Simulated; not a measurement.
From formation energies to a reaction energy: NaCuH3

Theory: DFT PBE, scalar-relativistic, plane waves, PAW. All cells share a 420 eV cutoff and Γ-centred k meshes spaced at most about 0.3 Å⁻¹ (about 0.25 or finer for metals, 2π included). No spin polarisation.

Formation energies are uncorrected and refer to the elements' standard structures at the same level (H₂ as a molecule).

These are static total energies at zero pressure. With hydrogen, zero-point motion can shift formation energies by some tens of meV/atom.

A trial structure of NaCuH3 (reached from: KWO3 type (Pm-3m); relaxed: space group Pm-3m (No. 221), a = 3.504 Å) has a formation energy of -0.028 eV/atom. At its composition the lowest mixture among the elements and 3 reference phases computed alike (others may be missing) consists of these:

```csv
phase,source,ΔE_f (eV/atom)
Cu (solid),element,0.000
H2 (gas),element,0.000
NaH (Fm-3m),COD,-0.196
```

Problem. Write the balanced decomposition and find its energy per atom, per formula unit and per mole of formula units.

Solution. Balancing Na, Cu and H gives NaCuH3 → Cu + H2 + NaH. The left side holds 5 atoms, and the products take 1/5 (Cu), 2/5 (H2) and 2/5 (NaH) of them. The mixture therefore lies at 1/5 × (0.000) + 2/5 × (0.000) + 2/5 × (-0.196) = -0.078 eV/atom. The reaction energy is -0.078 − (-0.028) = -0.050 eV/atom. Times 5 atoms that is -0.250 eV per NaCuH3, and times 96.485 it is -24 kJ per mole of NaCuH3. Decomposition is downhill, so the trial structure is unstable against this mixture. Entropy of the gas would favour the products further at finite temperature.
